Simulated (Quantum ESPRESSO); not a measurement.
```yaml
crystal:
  lattice:
    - [-2.66544, 4.99430, 2.62055]
    - [2.66544, -4.99430, 2.62055]
    - [2.66544, 4.99430, -2.62055]
  atoms:
    - { symbol: Be, position: [0.25000, 0.25000, 0.00000] }
    - { symbol: Be, position: [0.75000, 0.75000, 0.00000] }
    - { symbol: Cl, position: [0.61006, 0.29494, 0.90500] }
    - { symbol: Cl, position: [0.38994, 0.70506, 0.09500] }
    - { symbol: Cl, position: [0.88994, 0.79494, 0.68488] }
    - { symbol: Cl, position: [0.11006, 0.20506, 0.31512] }
```
The cell comes from the Materials Project (a computed structure). It is BeCl2 in Ibam; whether this form has been observed was not checked. Stability against distortions was not tested.

A lattice sum over point charges, one formal value an element (Be +2, Cl -1), with no Sternheimer factor, costs far less than a self-consistent run. Taken along the main axis of each site's self-consistent tensor, it gives:

| site | V along that axis, point charges (a.u.) |
|---|---|
| Cl (atoms 3, 4, 5, 6) | -0.067 |

Problem. How do the values of a PBE PAW density (pw.x of a modified build of Quantum ESPRESSO, JTH datasets) with the all-electron reconstruction of Petrilli and co-workers compare?

Solution. 
```json
[
 {"site": "Cl", "Vzz, PAW (a.u.)": "-1.061", "PAW over point charges": "16"}
]
```
  Cores are frozen. Against all-electron runs on small test molecules, this scheme's |Vzz| missed by −3 to −9 % on Cl.
